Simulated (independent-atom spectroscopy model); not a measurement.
Data sheet for SrZnH₆O₅ from an independent-atom model

Density 2.958 g/cm³ (from a DFT-relaxed cell); formula mass 239 g/mol; mass fractions Sr 36.7 %, Zn 27.3 %, H 2.5 %, O 33.5 %.

**Ion backscattering.** Calculated for a thin film: kinematic factor at the mean atomic weight, Rutherford cross section in the laboratory frame with L'Ecuyer screening, area = atoms × cross section. Energy loss, isotope splitting and nuclear resonances are left out, resolution is ideal, and atoms about as light as the ion give no peak.

Conditions: 2 MeV ⁷Li ions, scattering angle 170°.

```csv
energy (keV),assignment,relative intensity,kinematic factor,cross section (b/sr)
309,O,14.9,0.1544,0.124
1304,Zn,61.9,0.6520,2.58
1454,Sr,100.0,0.7272,4.18
```

**Neutron scattering length density.** Calculated from tabulated bound coherent scattering lengths (real part) and cross sections, with absorption scaled as 1/v; nuclear scattering only.

Wavelength 0.5 Å, hydrogen as deuterium at the same cell volume (the density given is that of the natural compound).

- Scattering length density: 6.09 × 10⁻⁶ Å⁻²
- Critical q: 0.0175 Å⁻¹
- Absorption coefficient: 0.00496 cm⁻¹
- Incoherent coefficient: 0.0927 cm⁻¹
- N × coherent cross section (no crystal structure): 0.484 cm⁻¹
- 1/e length, absorption and incoherent: 102 mm
- X-ray scattering length density at Cu Kα (rₑNΣf₁, Henke): 23.6 × 10⁻⁶ Å⁻²
